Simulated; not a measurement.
An input:

Input:
```yaml
crystal:
  lattice:
    - [6.2610182834, 0.0, 0.0]
    - [0.0, 3.7452953324, 0.0]
    - [0.0, 0.0, 7.1509204087]
  atoms:
    - { symbol: Ta, position: [0.5144645154, 0.25, 0.3235844432] }
    - { symbol: Ta, position: [0.4855354846, 0.75, 0.6764155568] }
    - { symbol: Ta, position: [0.9855354846, 0.75, 0.8235844432] }
    - { symbol: Ta, position: [0.0144645154, 0.25, 0.1764155568] }
    - { symbol: Ni, position: [0.8361549927, 0.75, 0.426066477] }
    - { symbol: Ni, position: [0.1638450073, 0.25, 0.573933523] }
    - { symbol: Ni, position: [0.6638450073, 0.25, 0.926066477] }
    - { symbol: Ni, position: [0.3361549927, 0.75, 0.073933523] }
    - { symbol: Ge, position: [0.7141685089, 0.75, 0.1132357388] }
    - { symbol: Ge, position: [0.2858314911, 0.25, 0.8867642612] }
    - { symbol: Ge, position: [0.7858314911, 0.25, 0.6132357388] }
    - { symbol: Ge, position: [0.2141685089, 0.75, 0.3867642612] }
kpoints:
  mp_grid: { grid: [7, 11, 6] }
hamiltonian:
  xc: r2scan
  pseudopotentials: { kind: paw }
scf:
  occupations: { method: gaussian, width: 0.05 }
relax:
  f_tol: 0.01
  max_steps: 60
  cell: { stress_tol: 0.015 }
output: { eigenvalues: true }
```

Problem. How many symmetry operations and irreducible k-points will the run report?

Solution. 8 operations, 96 of 462 k-points.

Problem. With a cutoff of 500 eV, how many plane waves at Γ?

Solution. 4249.

It took very roughly 16 core-minutes on shared server cores.

Space group Pnma. The first step of the workflow began from a Materials Project structure, measured or hypothetical; the Crystallography Open Database copy checked does not list it. Its standing as an ambient phase is unchecked. The cell was relaxed with r²SCAN under the symmetry of its start; its stability against distortions is not shown here. No spin polarisation was allowed. Spin–orbit coupling is left out wherever it is not named.

Potentials: the later of the program's two PAW sets.

The program is a plane-wave DFT code.
